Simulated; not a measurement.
Is this GeCl2 stable against decomposition?

All numbers below come from DFT PBE+D3(BJ), scalar-relativistic, plane waves, PAW. Settings: cutoff 420 eV, Γ-centred meshes spaced at most about 0.3 Å⁻¹ (2π included), Gaussian smearing. No spin polarisation.

Energies over the elements count from the elements' standard structures at the same level (Cl₂ as a molecule), with no fitted energy shifts.

All energies are static (0 K, no zero-point motion).

The competitors are the elements and 2 reference phases of this chemical system (from databases or known types: Ge3Cl8, GeCl4), relaxed at the same level; other known phases may be missing.

The candidate was reached from: sheets of the CuCl2 type as a bilayer. The sheet is periodic along a and b; c holds vacuum.

```
CELL_PARAMETERS angstrom
3.89156 0.00000 0.00000
-1.94578 3.37019 0.00000
0.00000 0.00000 41.75037
ATOMIC_POSITIONS crystal
Ge 0.00000 0.00000 0.20373
Ge 0.33333 0.66667 0.34716
Cl 0.66667 0.33333 0.16799
Cl 0.33333 0.66667 0.23936
Cl 0.66667 0.33333 0.38290
Cl 0.00000 0.00000 0.31154
```

The lowest competing mixture at this composition:

```json
{"phase": "Ge", "space group": "-", "source": "element", "share of atoms": "0.1667", "ΔE_f (eV/atom)": "-0.0004"}
{"phase": "GeCl4", "space group": "P2_1/c (No. 14)", "source": "COD", "share of atoms": "0.8333", "ΔE_f (eV/atom)": "-1.043"}
```

The lowest database cell of Ge (-0.0004) lies slightly below the reference, hence the non-zero entry.

Task: What are the hull's energy here, the candidate's formation energy and its margin?

Result: The hull lies at -0.869 eV/atom, the weighted sum of the last column. The candidate has -0.867 eV/atom, which is level with it within the noise. Checks: imaginary modes on a 3×3×1 q mesh (to 80i cm⁻¹). So it is a saddle point, neither stable nor metastable.
